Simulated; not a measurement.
TaN in space group P-6m2 (No. 187; Ta on 1b, N on 1e) at seven volumes, the unnamed program at the PBEsol level (PAW), shape and atoms relaxed at each. One row is withheld.

| V (Å³/atom) | P (GPa) |
|---|---|
| 9.670 | 41.83 |
| 9.988 | 25.60 |
| 10.307 | 11.78 |
| 10.626 | 0.00 |
| 10.945 | -10.04 |
| 11.264 | ? |
| 11.582 | -25.87 |

Question: Fit the shown pressures and predict the withheld one.

Answer: P = (3/2)B₀(x^(7/2) − x^(5/2))[1 + (3/4)(B′ − 4)(x − 1)] with x = (V₀/V)^(2/3). Least squares on the six rows gives V₀ = 10.626 Å³/atom, B₀ = 362 GPa, B′ = 4.33. At V = 11.264, x = 0.9619 and P = -18.61 GPa. The run itself gave -18.59 GPa.

The workflow started from a Materials Project entry (that database holds measured and hypothetical structures alike); the Crystallography Open Database files this formula in space group No. 187, but the cells were not matched. It is not the phase usual at ambient conditions, which is hexagonal ε-TaN. The PBEsol relaxation kept the symmetry of its start; of distortions, only those at the zone centre were tested. No spin polarisation was allowed. Spin–orbit coupling is left out wherever it is not named.

Potentials: the earlier of the program's two PAW sets. The files were generated under PBE; for other functionals the program regenerates the frozen cores, and for LDA and PBEsol the local potential too.
